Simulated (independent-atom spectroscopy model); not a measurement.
X-ray fluorescence of Zr₂Al₃Zn

Material: Zr₂Al₃Zn, density 5.27 g/cm³ (from a DFT-relaxed cell). Calculated with the Sherman equation for a thick sample under monochromatic light: primary fluorescence only, ideal detector. Only a fixed set of main lines is modelled (Kα, Kβ; from Sc Lℓ, Lη, Lα, Lβ1-4,6,15, Lγ1-3; from Gd Mα and Mβ, which are rough), and Siegbahn partners within 80 eV are merged at their weighted mean. Lines under 1 keV or 0.3 % are left out.

Conditions: 20.216 keV photons, incidence 60°, take-off 40° from the surface.

```tsv
energy (keV)	assignment	relative intensity	depth (μm)
8.631	Zn Kα1,2	10.7	11
9.572	Zn Kβ1,3	1.8	13
15.691	Zr Kα2	51.9	19
15.775	Zr Kα1	100.0	19
17.662	Zr Kβ1,3	28.2	22
17.969	Zr Kβ2	4.1	22
```

The depth is the 1/e sampling depth of each line in this geometry.

No peak is listed for Al: its lines are not excited, lie outside the range or fall under the cut.
